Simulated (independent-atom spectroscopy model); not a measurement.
Model calculation of the refractive index n = 1 − δ + i β from Henke atomic scattering factors, independent atoms; the tables cover 30 eV to 30 keV.

The intended calculation: Ca₂Al₂SiH₂O₈, density 2.83 g/cm³, photon energy 5414.7 eV.

Q: This was typed. What does the program do?

```yaml
formula: Ca2Al2SiH2O8
density: 0.283   # g/cm3
photon_energy: 5414.7   # eV
```

A: It runs and returns δ = 2.022e-06, β = 1.032e-07. The density was typed ten times too small, and δ and β scale with it. The sound input gives δ = 2.022e-05 and β = 1.032e-06.
